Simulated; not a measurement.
AgI:
```
CELL_PARAMETERS angstrom
      4.56018     0.00000     0.00000
     -2.28009     3.94923     0.00000
      0.00000     0.00000     7.45153
ATOMIC_POSITIONS crystal
  Ag 0.33333 0.66667 0.00241
  Ag 0.66667 0.33333 0.50241
  I  0.33333 0.66667 0.37749
  I  0.66667 0.33333 0.87749
```

Relaxed with PBEsol.

**Question.** Give charges and volumes of the independent atoms from Bader basins, DFT-PBEsol with PAW potentials.

**Answer.** 

| atom | Bader charge (e) | Bader volume (Å³) |
|---|---|---|
| Ag1 | +0.23 | 25.6 |
| I3 | -0.23 | 40.9 |

Space group P6_3mc (wurtzite). The PBEsol relaxation kept the symmetry of its start. The run is not spin-polarised. Spin–orbit coupling is left out wherever it is not named.

Potentials: the later of the program's two PAW sets.
